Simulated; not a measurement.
BaTiO3:
Space group P4mm (No. 99); a = b = 3.9504 Å, c = 4.1359 Å, α = β = γ = 90.00°

```json
[
 {"atom": "Ti", "site": "1b", "symmetry": "4mm", "x": "0.5000", "y": "0.5000", "z": "0.4561"},
 {"atom": "Ba", "site": "1a", "symmetry": "4mm", "x": "0.0000", "y": "0.0000", "z": "0.9378"},
 {"atom": "O", "site": "1b", "symmetry": "4mm", "x": "0.5000", "y": "0.5000", "z": "0.8902"},
 {"atom": "O", "site": "2c", "symmetry": "2mm.", "x": "0.0000", "y": "0.5000", "z": "0.4109"}
]
```

Relaxed at zero pressure with DFT-HSE06 with PAW potentials.

Q: The volume is lowered by 6 % and shape and atoms relax at that volume. What pressure results, and how do the axes share the change?

A: 8.5 GPa; a -0.9 %, b -0.9 %, c -4.3 %; the energy rises by 18 meV/atom.

Q: Give the new structure.

A: 
Space group P4mm (No. 99); a = b = 3.9156 Å, c = 3.9572 Å, α = β = γ = 90.00°

```tsv
atom	site	symmetry	x	y	z
Ti	1b	4mm	0.5000	0.5000	0.4405
Ba	1a	4mm	0.0000	0.0000	0.9275
O	1b	4mm	0.5000	0.5000	0.9078
O	2c	2mm.	0.0000	0.5000	0.4151
```

The phase is kept; no other phase was compared at this pressure.

The HSE06 relaxation kept the symmetry of its start. The run is not spin-polarised. Scalar-relativistic: spin–orbit coupling is off unless named, which matters more the heavier the elements.

Potentials: the later of the program's two PAW sets.
